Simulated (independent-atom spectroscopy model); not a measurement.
X-ray reflectivity of ZnSe / Co / Ti / MgF₂ / InP

Calculated: specular X-ray reflectivity by Parratt recursion with Névot-Croce roughness and Henke factors; no beam divergence or background; θ is the grazing angle of incidence, not 2θ. Photon energy 8047.8 eV; layers from the top.

| layer | density (g/cm³) | thickness (nm) | roughness of its top (nm) |
| --- | --- | --- | --- |
| ZnSe | 4.99 | 10.3 | 0.6 |
| Co | 8.69 | 10.1 | 0.4 |
| Ti | 4.04 | 56.1 | 0.31 |
| MgF₂ | 2.78 | 6.77 | 0.8 |
| InP | 4.81 | substrate | 0.44 |

```
θ (°)  log₁₀ R
 0.06    -0.01
 0.07    -0.01
 0.08    -0.01
 0.09    -0.01
  0.1    -0.01
 0.11    -0.01
 0.12    -0.01
 0.13    -0.01
 0.14    -0.01
 0.15    -0.02
 0.16    -0.02
 0.17    -0.02
 0.18    -0.02
 0.19    -0.02
  0.2    -0.03
 0.21    -0.03
 0.22    -0.03
 0.23    -0.03
 0.24    -0.04
 0.25    -0.04
 0.26    -0.05
 0.27    -0.05
 0.28    -0.06
 0.29    -0.07
  0.3    -0.09
 0.31    -0.11
 0.32    -0.14
 0.33    -0.17
 0.34    -0.22
 0.35    -0.30
 0.36    -0.40
 0.37    -0.52
 0.38    -0.71
 0.39    -0.96
  0.4    -1.15
 0.41    -1.18
 0.42    -1.11
 0.43    -1.07
 0.44    -1.09
 0.45    -1.09
```

The reflectivity stays below one half from 0.35° on. Away from its ends the grid shows 1 minimum deeper than 0.02 in log₁₀ R, and log₁₀ R is -1.1 at 0.45°.
